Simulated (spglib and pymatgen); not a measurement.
# HfSO in P2₁3

Space group P2₁3 (No. 198); a = b = c = 5.6597 Å, α = β = γ = 90.00°

```csv
atom,site,symmetry,x,y,z
Hf,4a,.3.,0.3205,0.3205,0.3205
S,4a,.3.,0.5816,0.5816,0.5816
O,4a,.3.,0.9049,0.9049,0.9049
```

The cell is strained by +3 % along [110]; perpendicular directions and fractional coordinates are kept.

Task: Give the symmetry of the changed crystal and its independent sites.

Result: Monoclinic, point group 2 (order 2, from 12), Pearson symbol mP12. (No energy is implied.) Sites in one of the equivalent settings:

Space group P2₁ (No. 4); a = c = 5.745 Å, b = 5.660 Å, α = γ = 90.00°, β = 91.69°

```
atom  site  symmetry       x       y       z
----  ----  --------  ------  ------  ------
Hf      2a         1  0.0705  0.1795  0.8205
Hf      2a         1  0.4295  0.3205  0.3205
S       2a         1  0.1684  0.5816  0.5816
S       2a         1  0.3316  0.9184  0.0816
O       2a         1  0.3451  0.0951  0.5951
O       2a         1  0.8451  0.9049  0.9049
```

Coordinates from mp-7787 of the Materials Project (computed, not measured). By spglib and pymatgen, symprec 0.01 Å.
